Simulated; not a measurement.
NbN (NiAs type, space group No. 194) is relaxed with LDA (plane waves, PAW). What lattice parameters of the conventional cell result?

a = 2.943 Å, c = 5.473 Å.

Is it a metal or does it have a gap at this level?

No gap at this level.

Space group P6_3/mmc (NiAs type). The first step of the workflow began from a Materials Project structure, measured or hypothetical; the Crystallography Open Database files this formula in space group No. 194, but the cells were not matched. It is not the phase usual at ambient conditions (space group No. 225). Symmetry was held in the LDA relaxation; of distortions, only those at the zone centre were tested. The run is not spin-polarised. Spin–orbit coupling is left out wherever it is not named.

Potentials: the later of the program's two PAW sets.
